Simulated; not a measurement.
SrSnO3:
```xyz
5
Lattice="4.0545 0.0000 0.0000 0.0000 4.0545 0.0000 0.0000 0.0000 4.0545" Properties=species:S:1:pos:R:3 pbc="T T T"
Sr     0.0000     0.0000     0.0000
Sn     2.0273     2.0273     2.0273
O      0.0000     2.0273     2.0273
O      2.0273     2.0273     0.0000
O      2.0273     0.0000     2.0273
```

Relaxed with HSE06.

### Question
Give the Bader charges and basin volumes of the independent atoms, HSE06 in a plane-wave PAW code.

### Answer


```
atom  Bader charge (e)  Bader volume (Å³)
----  ----------------  -----------------
Sr1              +1.66               16.7
Sn2              +2.63                9.1
O3               -1.43               13.6
```

Space group Pm-3m (cubic perovskite). The cell is a constructed one: a structure type filled with these elements; the Crystallography Open Database files this formula in space group No. 221, but the cells were not matched. Whether it is the stable phase at ambient conditions was not checked. The HSE06 relaxation kept the symmetry of its start; whether a distortion lowers the energy is not shown. Scalar-relativistic: spin–orbit coupling is off unless named, which matters more the heavier the elements.

Potentials: the later of the program's two PAW sets.
